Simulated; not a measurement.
A run. Input:

Input:
```yaml
crystal:
  lattice:
    - [3.6013391226, 0.0, 0.0]
    - [0.0, 3.6013391226, 0.0]
    - [0.0, 0.0, 5.2280743819]
  atoms:
    - { symbol: Zr, position: [0.0, 0.0, 0.0] }
    - { symbol: Zr, position: [0.5, 0.5, 0.5] }
    - { symbol: O, position: [0.0, 0.5, 0.1967909398] }
    - { symbol: O, position: [0.0, 0.5, 0.6967909398] }
    - { symbol: O, position: [0.5, 0.0, 0.3032090602] }
    - { symbol: O, position: [0.5, 0.0, 0.8032090602] }
kpoints:
  mp_grid: { grid: [8, 8, 6] }
  band_path:
    path:
      - [[0.0, 0.0, 0.0], [0.0, 0.5, 0.0], [0.5, 0.5, 0.0], [0.0, 0.0, 0.0], [0.0, 0.0, 0.5], [0.0, 0.5, 0.5], [0.5, 0.5, 0.5], [0.0, 0.0, 0.5]]  # Γ-X-M-Γ-Z-R-A-Z
      - [[0.0, 0.5, 0.0], [0.0, 0.5, 0.5]]  # X-R
      - [[0.5, 0.5, 0.0], [0.5, 0.5, 0.5]]  # M-A
      - [VBM, CBM]
    npoints: 12
hamiltonian:
  xc: r2scan
  pseudopotentials: { kind: paw }
scf:
  n_extra_bands: 12
  convergence: { dr2_threshold: 0.0000000001 }
  occupations: { method: fixed }
checkpoint: { write: static.run }
output:
  forces: true
  stress: true
  eigenvalues: true
  cutoff_correction: 700 eV
  dos:
    e_range: [-15.0, 12.0]
    de: 0.05
    nscf_kmesh: { grid: [12, 12, 8] }
    projected: { site_lists: { cell: [O, Zr] } }
```

Output (shortened):

```
Pseudopotential: Zr, paw, valence charge 12
Pseudopotential: O, paw, valence charge 6
Functional definition: r2SCAN
Crystal: 6 atoms, lattice volume = 67.806 Å³
Basis set: ecut = 500 eV, 1739 PW (Γ), exchange–correlation on 108×108×160 points (64 copies of the dense FFT grid, shifted against one another)
Bands: 36, of which v1, the nominal top of the filled ones, is band 24 counted from 1 (23 counted from 0)
Symmetry: 16 space group operations
Space group: P42/nmc (ITA 137), of the structure as read, at distance tolerance 4.1e-5 Å
k-points: 60 of 384
SCF iter   1: F=—  HF=-10676.174939 eV  |F-HF|=—  |Δ(HF+E_count)|=         —  Δρ=1.52e-2  dr2=1.85e-1  dr2_τ=3.82e-1  ethr=1.77e-3  ⟨swp⟩=4.0  Hψ=7794  notcnv=0  defer=479
preconditioner: auto → Resta (q_TF=auto, 2.576 Å⁻¹)
SCF iter   2: F=—  HF=-10676.295867 eV  |F-HF|=—  |Δ(HF+E_count)|=   1.21e-1  Δρ=6.69e-3  dr2=1.15e-2  dr2_τ=7.18e-3  ethr=3.85e-4  ⟨swp⟩=2.0  Hψ=3709  notcnv=0  defer=578
SCF iter   3: F=—  HF=-10676.295783 eV  |F-HF|=—  |Δ(HF+E_count)|=   8.39e-5  Δρ=2.83e-3  dr2=2.52e-3  dr2_τ=3.60e-4  ethr=2.39e-5  ⟨swp⟩=2.0  Hψ=3296  notcnv=0  defer=600
SCF iter   4: F=—  HF=-10676.295857 eV  |F-HF|=—  |Δ(HF+E_count)|=   7.44e-5  Δρ=4.16e-4  dr2=5.16e-5  dr2_τ=1.24e-5  ethr=5.25e-6  ⟨swp⟩=2.0  Hψ=3150  notcnv=0  defer=599
SCF iter   5: F=—  HF=-10676.295881 eV  |F-HF|=—  |Δ(HF+E_count)|=   2.41e-5  Δρ=1.03e-4  dr2=6.92e-6  dr2_τ=5.31e-7  ethr=1.07e-7  ⟨swp⟩=2.3  Hψ=3166  notcnv=0  defer=418
SCF iter   6: F=—  HF=-10676.295881 eV  |F-HF|=—  |Δ(HF+E_count)|=   2.60e-7  Δρ=2.58e-5  dr2=4.74e-7  dr2_τ=4.38e-8  ethr=1.44e-8  ⟨swp⟩=2.0  Hψ=2696  notcnv=0  defer=418
SCF iter   7: F=—  HF=-10676.295881 eV  |F-HF|=—  |Δ(HF+E_count)|=   3.70e-8  Δρ=7.35e-6  dr2=3.99e-8  dr2_τ=8.96e-10  ethr=9.88e-10  ⟨swp⟩=2.1  Hψ=2367  notcnv=0  defer=418
SCF iter   8: F=—  HF=-10676.295881 eV  |F-HF|=—  |Δ(HF+E_count)|=   6.12e-9  Δρ=4.66e-7  dr2=1.73e-10  dr2_τ=1.30e-11  ethr=8.32e-11  ⟨swp⟩=2.0  Hψ=2623  notcnv=0  defer=418
SCF iter   9: F=-10676.295881 eV  HF=-10676.295881 eV  |F-HF|=3.64e-12  |Δ(HF+E_count)|=  4.18e-11  Δρ=5.75e-8  dr2=2.35e-12  dr2_τ=2.78e-13  ethr=1.00e-12  ⟨swp⟩=10.5  Hψ=10506  notcnv=0
SCF 1 converged in 9 iterations: F = -10676.295881 eV  dr2 = 2.35e-12
NSCF: frozen V_eff on 40 k-points
NSCF: frozen V_eff on 40 k-points
NSCF: frozen V_eff on 40 k-points
NSCF: frozen V_eff on 40 k-points
NSCF: frozen V_eff on 19 k-points
NSCF: frozen V_eff on 15 k-points
NSCF: frozen V_eff on 21 k-points
NSCF: frozen V_eff on 10 k-points
NSCF: frozen V_eff on 22 k-points
NSCF: frozen V_eff on 7 k-points
NSCF: frozen V_eff on 11 k-points
NSCF: frozen V_eff on 11 k-points
NSCF: frozen V_eff on 5 k-points
NSCF: frozen V_eff on 124 k-points
NSCF: frozen V_eff on 140 k-points
SCF converged after 9 iterations
Free energy (F): -10676.295881 eV
Harris-Foulkes:  -10676.295881 eV  (|F-HF|=3.64e-12)
Internal energy: -10676.295881 eV  (E = F + TS)
E sigma→0 (E₀):  -10676.295881 eV
Estimated correction to a cutoff of 700 eV: -0.023484 eV
Fermi energy:    10.741594 eV
--- Per-component energies (eV) ---
  E_band       = -186.044384
  E_kinetic    = 1378.133576
  E_local      = -2353.415662  (includes V_loc(G=0)·N_el)
  E_nonlocal   = 339.297959
  E_hartree    = 778.116544
  E_xc         = -610.934831
  E_vxc        = -852.419551  (∫ρ·V_xc dr)
  E_paw        = -6579.201254  (= ΣΔE_a)
  E_vpaw       = -305.697090  (= ΣTr[D̂ρ^β])
  E_aug_tail   = 0.004121  (compensation charges beyond the density's cutoff)
  E_vtau       = 51.819126  (kinetic-family band-sum trace: ∫τ·v_τ [+ j·A + Jᵃ·Aᵃ] dr)
  E_ewald      = -3627.839087
  E_core_change = -0.457247  (= ΣΔE_core)
  E_smearing   =  0.000000  (= −TS)
  E_closure    =  0.000000  (closes the sum)
  Σ components = -10676.295881   (vs F -10676.295881, Δ=0.00e0)
  [band-id]    e_kinetic+e_local+e_nonlocal+2·e_hartree+e_vxc+e_vpaw+e_augmentation_tail+e_vtau = -186.044435   (vs E_band -186.044384, Δ=-5.03e-5)
--- Forces (eV/Å), atoms counted from 1 ---
  atom   1  Zr     0.00000000     0.00000000     0.00000000
  atom   2  Zr     0.00000000     0.00000000     0.00000000
  atom   3  O      0.00000000     0.00000000     0.00009528
  atom   4  O      0.00000000     0.00000000     0.00009528
  atom   5  O      0.00000000     0.00000000    -0.00009528
  atom   6  O      0.00000000     0.00000000    -0.00009528
  max |Σ_I F_I| component: 6.94e-18 eV/Å
--- Stress (GPa, compression-positive) ---
       -0.003137       0.000000       0.000000
        0.000000      -0.003137       0.000000
        0.000000       0.000000      -0.009102
  P = ⅓ Tr σ = -0.0051 GPa (-0.051 kbar)
--- Band table (eV; the first three rows and the last of 60) ---
  k-point 0: bands = ["-38.1438", "-38.0905", "-16.0174", "-15.4386", "-15.4386", "-15.3415", "-15.2935", "-15.2935", "-7.7539", "-6.5652", "-5.9118", "-5.6679", "5.8767", "6.0808", "6.2583", "6.2583", "8.3119", "8.3119", "9.4230", "9.4230", "10.0252", …
  k-point 1: bands = ["-38.1402", "-38.0941", "-15.9776", "-15.4291", "-15.4291", "-15.3936", "-15.3033", "-15.3033", "-7.6366", "-6.5100", "-6.0533", "-5.7266", "6.0894", "6.3357", "6.3357", "6.3379", "7.9990", "7.9990", "9.6320", "9.6834", "9.6834", …
  k-point 2: bands = ["-38.1305", "-38.1038", "-15.8655", "-15.5298", "-15.4029", "-15.4029", "-15.3300", "-15.3300", "-7.3154", "-6.4115", "-6.3549", "-5.8989", "6.5629", "6.5629", "6.7046", "7.0465", "7.4658", "7.4658", "8.6985", "9.2072", "10.0395", …
  k-point 59: bands = ["-38.0819", "-38.0819", "-15.8416", "-15.8416", "-15.8416", "-15.8416", "-15.4642", "-15.4642", "-5.9863", "-5.9863", "-5.9863", "-5.9863", "6.5033", "6.5033", "6.8792", "6.8792", "8.9473", "8.9473", "8.9473", "8.9473", "9.2686", …
```

Space group P4_2/nmc. This is a known high-temperature phase of the composition, computed here at zero pressure and temperature. The r²SCAN relaxation kept the symmetry of its start; its stability against distortions is not shown here. No spin polarisation was allowed. Scalar-relativistic: spin–orbit coupling is off unless named, which matters more the heavier the elements.

Potentials: the later of the program's two PAW sets.

The program is a plane-wave DFT code.
